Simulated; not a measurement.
The relaxed structure here is a generated cell of Nb: the first start was made by placing the elements on the sites of a structure type, and the end was not matched to a known phase here, so it may be hypothetical. Known forms of Nb include space group No. 229.

The end point of a relaxation of Nb. Space group Fd-3m (No. 227), diamond type. Calculation: r2SCAN (plane waves to 500 eV, PAW, scalar-relativistic).

```cif
data_Nb2
_chemical_formula_sum 'Nb2'
_space_group_name_H-M_alt 'P 1'
_space_group_IT_number 1
_cell_length_a 4.13859
_cell_length_b 4.13859
_cell_length_c 4.13859
_cell_angle_alpha 60.000
_cell_angle_beta 60.000
_cell_angle_gamma 60.000
loop_
_space_group_symop_operation_xyz
  'x, y, z'
loop_
_atom_site_label
_atom_site_type_symbol
_atom_site_fract_x
_atom_site_fract_y
_atom_site_fract_z
_atom_site_occupancy
Nb1 Nb 0.25000 0.25000 0.25000 1
Nb2 Nb 0.00000 0.00000 0.00000 1
```

For Nb, the volume per atom is 25.06 Å³ and the band gap comes out as no gap (metallic). The density of states at the Fermi level is about 1.6 states/eV/atom (0.05 eV Fermi–Dirac broadening, 14×14×14 k-mesh) and the shortest distances is Nb–Nb 2.53 Å. The k-mesh comes out as 14×14×14.

The run was made without spin polarisation, so magnetic states were not tried.

The run could not lose the symmetry of its start, so the end can be a saddle point.

All atoms sit on sites fixed by symmetry, so only the cell could relax.
